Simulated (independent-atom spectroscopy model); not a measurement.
**Microprobe k-ratios of CdS₂**

Material: CdS₂, density 4.572 g/cm³ (from a DFT-relaxed cell). Simulated microprobe data: single-scattering Monte Carlo (8000 tracks, Dirac elastic cross sections, Joy-Luo stopping), k-ratios against notional pure-element standards, absorption on the way out, no fluorescence or Coster-Kronig feeding. H to Be give no line.

Beam 15 keV at normal incidence, take-off angle 40°.

```
 line  mass share (%)  k-ratio  k / mass fraction  escaping fraction  mean depth (nm)
Cd Lα            63.7    0.546               0.86               0.84              350
 S Kα            36.3    0.371               1.02               0.83              370
```

Run: 0.71 s of CPU time on 1 thread of Intel(R) Xeon(R) Processor @ 2.60GHz (shared host), peak memory 0.87 GiB. The time includes the standards where they had not yet been cached.
